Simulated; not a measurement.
**CmPd (CrB-type structure)**

Method: PBE, scalar-relativistic; collinear spin; PAW, 420 eV, Γ-centred 10×10×8 mesh, 0.05 eV Gaussian smearing. The datasets are the program's generated set soft_2.

```
Cm Pd
1.0
     1.91630   -5.40030    0.00000
     1.91630    5.40030    0.00000
     0.00000    0.00000    4.54702
Cm Pd
2 2
Cartesian
  1.9163 -3.9140 1.1368
  1.9163 3.9140 3.4103
  1.9163 -0.9407 1.1368
  1.9163 0.9407 3.4103
```

The cell came from substitution into a structure type; no database entry of this phase was matched, which doesn't show that none exists.

Magnetic state: antiferromagnetic, site spin moments Cm 6.72, -6.72 μB.

At this volume the pressure is 0.06 GPa.

Path: Γ–Y–C0 | Σ0–Γ–Z–A0 | E0–T–Y | Γ–S–R–Z–T, with Γ = (0.000, 0.000, 0.000), Y = (-0.500, 0.500, 0.000), C0 = (-0.281, 0.719, 0.000), Σ0 = (0.281, 0.281, 0.000), Z = (0.000, 0.000, 0.500), A0 = (0.281, 0.281, 0.500), E0 = (-0.281, 0.719, 0.500), T = (-0.500, 0.500, 0.500), S = (0.000, 0.500, 0.000), R = (0.000, 0.500, 0.500) in reciprocal vectors of the calculation's cell.

Question: Is it a metal or an insulator, and if it has a gap, where are the band edges on this path?

Answer: A metal: bands cross the Fermi level.

Levels between -6 and 6 eV from the Fermi level at the path's named points (both spins alike):
| point | below E_F (eV) | above E_F (eV) |
| --- | --- | --- |
| Γ | -4.51 -4.20 -4.11 -4.02 -3.90 -3.64 -3.21 -3.09 -3.04 -3.02 -2.98 -2.91 -2.78 -2.69 -2.64 -2.33 -2.08 -1.68 | 0.59 0.72 0.72 0.79 0.90 0.98 1.11 1.49 1.69 1.76 2.55 2.86 3.61 3.73 4.73 5.50 |
| Y | -4.90 -4.58 -4.32 -3.99 -3.92 -3.88 -3.67 -3.19 -3.17 -3.07 -3.03 -3.01 -2.92 -2.92 -2.82 -2.73 -2.61 -2.35 -2.17 | 0.30 0.64 0.66 0.88 0.90 0.94 0.96 1.24 1.43 1.71 2.62 2.95 3.66 4.19 4.78 |
| C0 and Σ0 | -4.00 -3.95 -3.85 -3.55 -3.52 -3.50 -3.32 -3.22 -3.15 -3.02 -2.95 -2.91 -2.86 -2.83 -2.64 -2.39 -2.39 -2.11 -1.17 -0.93 -0.26 | 0.05 0.79 0.80 0.88 0.96 0.98 1.05 1.40 1.84 2.35 3.70 4.02 4.55 5.43 5.49 |
| Z | -4.36 -4.11 -3.96 -3.92 -3.65 -3.60 -3.56 -3.46 -3.42 -2.99 -2.97 -2.88 -2.83 -2.78 -2.73 -2.53 -2.23 -2.02 -2.01 -0.09 | 0.74 0.78 0.78 0.94 0.96 1.09 1.10 1.12 1.62 1.66 1.66 1.88 3.12 4.08 5.79 |
| A0 and E0 | -4.37 -4.30 -4.00 -3.93 -3.39 -3.33 -3.30 -3.12 -3.06 -3.01 -2.97 -2.89 -2.85 -2.68 -2.63 -2.39 -2.35 -1.57 -1.51 -0.24 | 0.16 0.70 0.77 0.83 0.88 0.94 0.99 1.14 1.51 1.55 2.34 2.42 4.38 5.56 5.80 |
| T | -4.00 -3.81 -3.65 -3.61 -3.60 -3.53 -3.39 -3.33 -3.24 -3.23 -2.99 -2.96 -2.93 -2.88 -2.85 -2.70 -2.65 -2.41 -2.12 -0.68 -0.34 | 0.71 0.75 0.91 0.98 1.02 1.07 1.20 1.94 2.45 2.65 3.13 3.30 4.19 4.30 5.44 5.85 |
| S | -4.04 -3.96 -3.72 -3.67 -3.61 -3.54 -3.21 -3.17 -3.11 -2.97 -2.92 -2.88 -2.81 -2.72 -2.68 -2.41 -2.39 -2.12 -1.68 -0.61 -0.16 | 0.12 0.71 0.81 0.87 1.00 1.05 1.05 1.38 1.80 1.92 3.43 3.80 5.51 5.67 5.94 |
| R | -4.23 -4.20 -4.12 -4.10 -3.42 -3.35 -3.30 -3.08 -3.08 -3.00 -2.96 -2.89 -2.82 -2.80 -2.71 -2.33 -2.23 -1.69 -1.66 | 0.22 0.46 0.58 0.78 0.86 0.87 0.97 1.21 1.28 1.33 1.47 1.96 2.15 4.48 5.62 |

Without a U the 5f levels of Cm lie too near the Fermi level, so their share of the states there, and what hangs on it, is overstated. For elements this heavy, spin–orbit coupling would shift levels and gaps; it isn't included here. The run wasn't fully tested for a lower electronic state. Site moments are of spin, integrated over atomic spheres.

Time and hardware: the run behind this (4 atoms in its input, 2 SCF iterations) needed 6 min of wall time on 2 threads (processor not recorded). The program was a development build.
